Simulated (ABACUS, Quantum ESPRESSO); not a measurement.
This is a calculation of RaF2 for Quantum ESPRESSO 7.5. 

Contents of pw.in:

```
&CONTROL
  calculation = 'scf'
  prefix = 'pwscf'
  outdir = './tmp'
  pseudo_dir = './pseudo'
  tprnfor = .true.
  tstress = .true.
  disk_io = 'low'
/
&SYSTEM
  ibrav = 0
  nat = 3
  ntyp = 2
  ecutwfc = 79
  ecutrho = 632
  nbnd = 25
  occupations = 'smearing'
  smearing = 'fd'
  degauss = 0.00367493
/
&ELECTRONS
  conv_thr = 6d-10
  electron_maxstep = 120
  mixing_beta = 0.5
/
ATOMIC_SPECIES
Ra   226.0254 Ra.paw.z_20.ld1.psl.v1.0.0-high.upf
F     18.9984 f_pbe_v1.4.uspp.F.UPF
CELL_PARAMETERS angstrom
   0.0000000000    3.1840000000    3.1840000000
   3.1840000000    0.0000000000    3.1840000000
   3.1840000000    3.1840000000    0.0000000000
ATOMIC_POSITIONS crystal
Ra     0.0000000000    0.0000000000    0.0000000000
F      0.7500000000    0.7500000000    0.7500000000
F      0.2500000000    0.2500000000    0.2500000000
K_POINTS automatic
7 7 7 0 0 0
```

pp_density.in

```
&INPUTPP
  prefix = 'pwscf'
  outdir = './tmp'
  filplot = 'density.dat'
  plot_num = 0
/
&PLOT
  nfile = 1
  filepp(1) = 'density.dat'
  iflag = 3
  output_format = 6
  fileout = 'density.cube'
/
```

Contents of pp_potential.in:

```
&INPUTPP
  prefix = 'pwscf'
  outdir = './tmp'
  filplot = 'potential.dat'
  plot_num = 11
/
&PLOT
  nfile = 1
  filepp(1) = 'potential.dat'
  iflag = 3
  output_format = 6
  fileout = 'potential.cube'
/
```

Potentials or basis: SSSP 1.3 efficiency PBE.

Run with:

```bash
$ OMP_NUM_THREADS=2 pw.x -in pw.in > pw.out
$ OMP_NUM_THREADS=2 pp.x -in pp_density.in > pp_density.out
$ OMP_NUM_THREADS=2 pp.x -in pp_potential.in > pp_potential.out
```

Q: Translate it to ABACUS 3.10.1. Potentials or basis there: PseudoDojo NC SR 0.4.1 PBE standard, unnamed-code NC actinides, plane waves, cutoff 1143 eV.

A: As run (cutoffs and basis follow the program's own potentials, and thresholds, step limits or extra output files can differ):

INPUT

```
INPUT_PARAMETERS
suffix              RaF2
calculation         scf
basis_type          pw
pseudo_dir          ./
symmetry            1
dft_functional      pbe
ecutwfc             84
pseudo_rcut         10
nspin               1
nbands              21
ks_solver           dav
smearing_method     fd
smearing_sigma      0.00367493
scf_thr             1e-08
scf_nmax            100
mixing_type         broyden
mixing_beta         0.7
cal_force           1
cal_stress          1
kpar                4
```

The input STRU:

```
ATOMIC_SPECIES
Ra 226.0254 Ra.upf
F 18.9984 F.upf

LATTICE_CONSTANT
1.8897261246

LATTICE_VECTORS
0.0000000000 3.1840000000 3.1840000000
3.1840000000 0.0000000000 3.1840000000
3.1840000000 3.1840000000 0.0000000000

ATOMIC_POSITIONS
Direct

Ra
0.0
1
0.0000000000 0.0000000000 0.0000000000 1 1 1

F
0.0
2
0.7500000000 0.7500000000 0.7500000000 1 1 1
0.2500000000 0.2500000000 0.2500000000 1 1 1
```

File KPT:

```
K_POINTS
0
Gamma
7 7 7 0 0 0
```

Potentials or basis: PseudoDojo NC SR 0.4.1 PBE standard, unnamed-code NC actinides, plane waves.

The run is started by

```sh
$ OMP_NUM_THREADS=1 mpirun -np 4 abacus > log
```

Both were run:

|  | Quantum ESPRESSO | ABACUS |
| --- | --- | --- |
| Pressure | 1.7 GPa | 1.7 GPa |

Pressure is positive in compression.

Wall times with 3 atoms in the input: PBE single point in Quantum ESPRESSO, 64 s on 2 threads of AMD EPYC 9R45 (Zen 5). Each time covers all that its run computed. The hosts were shared with other jobs, which can slow a run.
